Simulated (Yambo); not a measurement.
Absorption of BN (space group P-6m2, No. 187) with and without the electron-hole interaction (Yambo, PBEsol bands; 12×12×4 mesh, 5 valence and 2 conduction bands, static screening with 21 bands and a 4 Ry block, scissor 1.68 eV, Tamm-Dancoff; field along x). Axes are Cartesian, with cell vectors (Å) (2.50, 0.00, 0.00), (-1.25, 2.17, 0.00), (0.00, 0.00, 6.77).

| E (eV) | Im ε, BSE | Im ε, independent quasiparticles |
|---|---|---|
| 4.40 | 0.70 | 0.12 |
| 4.50 | 0.84 | 0.13 |
| 4.60 | 1.03 | 0.14 |
| 4.70 | 1.30 | 0.15 |
| 4.80 | 1.69 | 0.17 |
| 4.90 | 2.28 | 0.18 |
| 5.00 | 3.27 | 0.20 |
| 5.10 | 5.04 | 0.22 |
| 5.20 | 8.59 | 0.25 |
| 5.30 | 16.0 | 0.28 |
| 5.40 | 26.7 | 0.32 |
| 5.50 | 25.2 | 0.37 |
| 5.60 | 14.6 | 0.43 |
| 5.70 | 9.02 | 0.51 |
| 5.80 | 7.32 | 0.63 |
| 5.90 | 8.33 | 0.79 |
| 6.00 | 10.5 | 1.06 |
| 6.10 | 10.1 | 1.54 |
| 6.20 | 8.16 | 2.42 |
| 6.30 | 6.14 | 3.49 |
| 6.40 | 4.70 | 3.89 |
| 6.50 | 3.72 | 4.16 |
| 6.60 | 3.16 | 4.67 |
| 6.70 | 2.99 | 6.28 |
| 6.80 | 2.47 | 9.95 |
| 6.90 | 2.18 | 13.0 |
| 7.00 | 2.25 | 13.1 |
| 7.10 | 2.02 | 10.6 |
| 7.20 | 1.52 | 9.04 |
| 7.30 | 1.32 | 8.04 |
| 7.40 | 1.25 | 7.35 |
| 7.50 | 1.29 | 8.42 |
| 7.60 | 1.28 | 9.73 |
| 7.70 | 1.18 | 8.75 |
| 7.80 | 1.01 | 7.02 |
| 7.90 | 1.02 | 5.77 |
| 8.00 | 0.94 | 5.25 |
| 8.10 | 0.95 | 5.58 |
| 8.20 | 0.86 | 5.41 |
| 8.30 | 0.72 | 4.52 |
| 8.40 | 0.67 | 3.98 |
| 8.50 | 0.56 | 3.69 |
| 8.60 | 0.53 | 3.52 |
| 8.70 | 0.49 | 3.34 |
| 8.80 | 0.46 | 3.08 |
| 8.90 | 0.46 | 2.59 |
| 9.00 | 0.49 | 2.11 |
| 9.10 | 0.63 | 1.81 |
| 9.20 | 0.65 | 1.42 |
| 9.30 | 0.56 | 1.17 |
| 9.40 | 0.55 | 1.13 |
| 9.50 | 0.47 | 1.19 |
| 9.60 | 0.45 | 1.43 |
| 9.70 | 0.47 | 1.71 |
| 9.80 | 0.39 | 1.64 |
| 9.90 | 0.38 | 1.39 |
| 10.00 | 0.36 | 1.36 |
| 10.10 | 0.33 | 1.33 |
| 10.20 | 0.36 | 1.33 |
| 10.30 | 0.33 | 1.20 |
| 10.40 | 0.28 | 0.98 |
| 10.50 | 0.32 | 0.98 |
| 10.60 | 0.36 | 1.06 |
| 10.70 | 0.32 | 0.86 |
| 10.80 | 0.30 | 0.68 |
| 10.90 | 0.29 | 0.69 |
| 11.00 | 0.35 | 0.81 |
| 11.10 | 0.36 | 0.81 |
| 11.20 | 0.29 | 0.78 |
| 11.30 | 0.29 | 0.76 |

The scissor comes from a G0W0 run whose convergence isn't established. Broadening 0.15 eV. The band window holds all transitions up to 11.5 eV. Fine structure above the onset can come from the mesh.

Geometry of the Materials Project entry, not relaxed at this level; primitive cell a = b = 2.5022 Å, c = 6.7656 Å, α = β = 90.00°, γ = 120.00°.

This is not the ordinary phase of the substance; no match was found in the copy of COD used, and its stability was not checked.

The distance between layers or molecules is the database entry's, not relaxed here. Functionals without dispersion can leave it too large, which widens gaps and weakens the response across layers: the numbers belong to this cell.
